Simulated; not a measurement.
# From formation energies to a reaction energy: NiPt4

The calculation used DFT PBE, scalar-relativistic, plane waves, PAW. All cells share a 420 eV cutoff and Γ-centred k meshes spaced at most about 0.3 Å⁻¹ (about 0.25 or finer for metals, 2π included). Spin is collinear.

Formation energies are uncorrected and refer to the elements' standard structures at the same level.

Temperature and zero-point effects are left out. For metals, differences of a few meV/atom aren't resolved. Spin–orbit coupling, which can matter for Pt, is left out. Another magnetic order may lie lower.

A trial structure of NiPt4 (reached from: Ni and Pt ordered on fcc sites; relaxed: space group I4/m (No. 87), a = 6.159 Å, c = 3.908 Å) has a formation energy of -0.031 eV/atom. At its composition the lowest mixture among the elements and 3 reference phases computed alike (others may be missing) consists of these:

```tsv
phase	source	ΔE_f (eV/atom)
Pt (solid)	element	0.000
NiPt3 (Pm-3m)	Materials Project	-0.063
```

Question: Write the balanced decomposition and find its energy per atom, per formula unit and per mole of formula units.

Answer: Balancing Ni and Pt gives NiPt4 → Pt + NiPt3. The left side holds 5 atoms, and the products take 1/5 (Pt) and 4/5 (NiPt3) of them. The mixture therefore lies at 1/5 × (0.000) + 4/5 × (-0.063) = -0.050 eV/atom. The reaction energy is -0.050 − (-0.031) = -0.019 eV/atom. Times 5 atoms that is -0.095 eV per NiPt4, and times 96.485 it is -9 kJ per mole of NiPt4. Decomposition is downhill, so the trial structure is unstable against this mixture. A margin this small is within the errors of the functional.
